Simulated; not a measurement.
PtS$_{2}$ (CdI2 type), relaxed with r²SCAN+D4 (plane waves, PAW): a = b = 3.551 Å, c = 5.203 Å, α = β = 90.00°, γ = 120.00°.

```
Item                             Value
-------------------------------  -----
gap (eV)                          0.87
ΔH_f (eV/atom)                   -0.46
electron conductivity mass (mₑ)   0.31
```

Question: The same phase is relaxed and computed with PBE in the same code. What are the cell and these values now?

Answer: a = 3.577 Å, b = 3.577 Å, c = 6.488 Å, α = 90.00°, β = 90.00°, γ = 120.00°.

- gap (eV) = 1.47
- ΔH_f (eV/atom) = -0.38
- electron conductivity mass (mₑ) = 0.45

Relaxed far from the usual cell of the phase: PtS2, CdI2 type with PBE. Weakly bound layers, chains or molecules computed without a dispersion correction, so cells and soft constants are ill determined: PtS2, CdI2 type with PBE. All cells were relaxed under the symmetry of their starts (and spin orders); stability against distortions was not tested throughout. Rows with no word on spin ran without spin polarisation. Spin–orbit coupling is left out wherever it is not named.

Potentials: the later of the program's two PAW sets.

The program is a plane-wave DFT code.

Formation energies count from the lowest solids of the elements computed at the same level, not from gases.
